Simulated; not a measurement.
Energy ranking of MnNbN2 structures

All numbers below come from an electronic-structure code, DFT PBE, scalar-relativistic, plane waves, PAW. All cells share a 420 eV cutoff and Γ-centred k meshes spaced at most about 0.3 Å⁻¹ (about 0.25 or finer for metals, 2π included). Spin is collinear.

The zero of energy is the elements' standard structures at the same level (N₂ as a molecule); no fitted shifts are applied.

These are static total energies at zero pressure. Larger cells and other orderings weren't all tried, so the list isn't exhaustive. Another magnetic order may lie lower.

Invented guesses were relaxed alike, and ends that match in structure, energy and magnetic state were merged. ΔE counts from the first row. Coordination counts N atoms around Mn and Nb (those within 1.25 times the shortest such distance or 1.15 times the sum of covalent radii). The ends were matched against large subsets of the Crystallography Open Database and the Materials Project, so a missing match doesn't prove that a structure is unreported.

```csv
#,reached from,type and space group,atoms,Å³/atom,coordination,ΔE (meV/atom),gap on mesh (eV),moments,in databases
1,CaCeN2 type (P4/mmm),P4/mmm (No. 123),4,10.1,"Mn 6, Nb 6",0,0.00,"parallel, 3.0 μB, with smaller opposite ones on Nb",no match
2,Tb2CuAg type (P4/mmm),P4/mmm (No. 123),4,9.7,"Mn 8, Nb 8",648,0.00,"parallel, 2.9 μB",no match
3,random cell,P6/mmm (No. 191),4,14.9,"Mn 2, Nb 2",1415,0.00,"parallel, 2.1 μB, with smaller opposite ones on N",no match
```

The lowest: Space group P4/mmm (No. 123), tetragonal, a = 3.079 Å, c = 4.268 Å. Nb is surrounded by 6 N at 2.13–2.18 Å and 8 Mn at 3.05 Å; Mn has 6 N at 2.13–2.18 Å and 8 Nb at 3.05 Å; N on its first site has 2 Mn at 2.13 Å and 4 Nb at 2.18 Å; around N on its second site lie 2 Nb at 2.13 Å and 4 Mn at 2.18 Å. Its energy over the elements is −0.59 eV/atom. A negative formation energy is needed for stability but isn't enough: competing phases decide. An observed structure of this formula, if there is one, may be missing.

```cif
data_structure
_symmetry_space_group_name_H-M 'P 1'
_symmetry_Int_Tables_number 1
_cell_length_a 3.0791
_cell_length_b 3.0791
_cell_length_c 4.2676
_cell_angle_alpha 90.000
_cell_angle_beta 90.000
_cell_angle_gamma 90.000
_cell_volume 40.46
loop_
_atom_site_label
_atom_site_type_symbol
_atom_site_fract_x
_atom_site_fract_y
_atom_site_fract_z
_atom_site_occupancy
Nb1 Nb 0.50000 0.50000 0.50000 1
Mn1 Mn 0.00000 0.00000 0.00000 1
N1 N 0.00000 0.00000 0.50000 1
N2 N 0.50000 0.50000 0.00000 1
```

The second: Space group P4/mmm (No. 123), tetragonal, a = 2.702 Å, c = 5.335 Å. Nb has 8 N at 2.29 Å, 2 Mn at 2.67 Å and 4 Nb at 2.70 Å; Mn has 8 N at 2.37 Å, 2 Nb at 2.67 Å and 4 Mn at 2.70 Å; N has 4 Nb at 2.29 Å, 4 Mn at 2.37 Å, 1 N at 2.51 Å and 5 N at 2.70–2.82 Å. Counting N atoms around Mn and Nb, the first has Mn 6, Nb 6 and the second has Mn 8, Nb 8. Cells relaxed within their symmetry can be saddle points. Some types were kept out of the candidates beforehand, so the set may lack a known form.
